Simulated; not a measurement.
SrHfO₃:
```cif
data_Hf4O12Sr4
_chemical_formula_sum 'Sr4 Hf4 O12'
_space_group_name_H-M_alt 'I4/mcm'
_space_group_IT_number 140
_space_group_name_Hall '-I 4 2c'
_cell_length_a 5.71429
_cell_length_b 5.71429
_cell_length_c 8.27121
_cell_angle_alpha 90.000
_cell_angle_beta 90.000
_cell_angle_gamma 90.000
loop_
_atom_site_label
_atom_site_type_symbol
_atom_site_symmetry_multiplicity
_atom_site_Wyckoff_symbol
_atom_site_fract_x
_atom_site_fract_y
_atom_site_fract_z
_atom_site_occupancy
Sr1 Sr 4 b 0.00000 0.50000 0.25000 1
Hf1 Hf 4 c 0.00000 0.00000 0.00000 1
O1 O 8 h 0.30743 0.19257 0.00000 1
O2 O 4 a 0.00000 0.00000 0.25000 1
```
(The calculation used a cell of 10 atoms; values per cell refer to that cell.)

Relaxed with PBEsol.

### Question
Which orbitals make up the states near the band edges in PBEsol in a plane-wave PAW code?

### Answer
Top 1 eV of the valence band: O 2p 94 %. Bottom 1 eV of the conduction band: Hf 5d 85 %, O 2p 7 %, outside the projected shells 7 %. Projections are on Löwdin-orthogonalised atomic valence shells; empty p or d shells of many metals are not among them.

### Question
Tabulate the density of states.

### Answer
States/eV per cell of 10 atoms, in 0.25 eV bins, energy from the valence-band maximum.

```
E (eV)  total   O 2p  Hf 5d  Sr 5s
------  -----  -----  -----  -----
-7.85    0.00   0.00   0.00   0.00
-7.60    0.00   0.00   0.00   0.00
-7.35    0.00   0.00   0.00   0.00
-7.10    0.00   0.00   0.00   0.00
-6.85    0.00   0.00   0.00   0.00
-6.60    0.00   0.00   0.00   0.00
-6.35    0.00   0.00   0.00   0.00
-6.10    0.00   0.00   0.00   0.00
-5.85    0.00   0.00   0.00   0.00
-5.60    0.00   0.00   0.00   0.00
-5.35    0.00   0.00   0.00   0.00
-5.10    0.00   0.00   0.00   0.00
-4.85    0.00   0.00   0.00   0.00
-4.60    0.00   0.00   0.00   0.00
-4.35    0.00   0.00   0.00   0.00
-4.10    2.05   1.52   0.22   0.00
-3.85    6.47   4.65   1.03   0.05
-3.60    6.74   4.70   1.48   0.12
-3.35    7.87   5.48   1.81   0.16
-3.10    7.51   5.37   1.58   0.12
-2.85    7.91   5.82   1.53   0.10
-2.60    7.68   5.79   1.37   0.10
-2.35   10.17   7.98   1.57   0.07
-2.10   10.63   8.70   1.26   0.06
-1.85   11.97  10.23   1.00   0.04
-1.60    5.51   4.69   0.44   0.06
-1.35    6.92   6.03   0.36   0.12
-1.10    7.25   6.55   0.23   0.08
-0.85   11.05  10.19   0.31   0.05
-0.60   12.37  11.52   0.30   0.04
-0.35   14.10  13.36   0.22   0.03
-0.10    7.81   7.52   0.05   0.01
0.15     0.00   0.00   0.00   0.00
0.40     0.00   0.00   0.00   0.00
0.65     0.00   0.00   0.00   0.00
0.90     0.00   0.00   0.00   0.00
1.15     0.00   0.00   0.00   0.00
1.40     0.00   0.00   0.00   0.00
1.65     0.00   0.00   0.00   0.00
1.90     0.00   0.00   0.00   0.00
2.15     0.00   0.00   0.00   0.00
2.40     0.00   0.00   0.00   0.00
2.65     0.00   0.00   0.00   0.00
2.90     0.00   0.00   0.00   0.00
3.15     0.00   0.00   0.00   0.00
3.40     0.00   0.00   0.00   0.00
3.65     0.00   0.00   0.00   0.00
3.90     0.00   0.00   0.00   0.00
4.15     0.25   0.01   0.22   0.00
4.40     0.99   0.05   0.87   0.00
4.65     1.76   0.10   1.52   0.00
4.90     2.38   0.19   2.00   0.01
5.15     3.01   0.30   2.34   0.06
5.40     4.47   0.54   3.13   0.12
5.65     4.99   0.66   3.01   0.21
5.90     6.19   0.91   3.57   0.28
6.15     7.92   1.30   4.35   0.38
6.40     5.97   0.90   2.94   0.58
6.65     7.71   1.11   3.10   0.83
6.90     8.57   1.04   2.55   0.87
7.15     5.44   0.57   1.33   0.63
7.40     4.64   0.41   1.05   0.39
7.65     8.89   0.75   1.71   0.60
7.90     9.06   0.82   1.92   0.35
8.15     7.97   0.63   1.33   0.36
8.40     4.02   0.21   0.49   0.12
8.65     3.85   0.15   0.28   0.10
8.90     7.11   0.29   0.53   0.17
```

The first step of the workflow began from a Materials Project structure, measured or hypothetical; the Crystallography Open Database copy checked does not list it. COD files the formula under space group No. 62, 63, 221. Whether it is the stable phase at ambient conditions was not checked. Symmetry was held in the PBEsol relaxation; its stability against distortions is not shown here. The run is not spin-polarised. Scalar-relativistic: spin–orbit coupling is off unless named, which matters more the heavier the elements.

Potentials: the later of the program's two PAW sets.
